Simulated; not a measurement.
A starting guess for Te:

```yaml
crystal:
  lattice:
    - [0.00000, 3.41863, 3.41863]
    - [3.41863, 0.00000, 3.41863]
    - [3.41863, 3.41863, 0.00000]
  atoms:
    - { symbol: Te, position: [0.00000, 0.00000, 0.00000] }
    - { symbol: Te, position: [0.25000, 0.25000, 0.25000] }
```

### Question
What pressure does plane-wave PAW r²SCAN find here?

### Answer
4.8 GPa.

### Question
Cell and atoms are relaxed under the start's symmetry. What changes?

### Answer
The volume grows by 14.4 % and the energy changes by -77 meV/atom; space group Fd-3m. Structure at the end of this first relaxation, on a coarse k-mesh:
```yaml
crystal:
  lattice:
    - [0.00000, 3.57494, 3.57494]
    - [3.57494, 0.00000, 3.57494]
    - [3.57494, 3.57494, 0.00000]
  atoms:
    - { symbol: Te, position: [0.00000, 0.00000, 0.00000] }
    - { symbol: Te, position: [0.25000, 0.25000, 0.25000] }
```

The start of the workflow was typed in or built on a structure type; neither database checked (COD, Materials Project) lists it. It is not the phase usual at ambient conditions (space group No. 152). Symmetry was held in the r²SCAN relaxation; whether a distortion lowers the energy is not shown. Scalar-relativistic: spin–orbit coupling is off unless named, which matters more the heavier the elements.

Potentials: the earlier of the program's two PAW sets. The files were generated under PBE; for other functionals the program regenerates the frozen cores, and for LDA and PBEsol the local potential too.
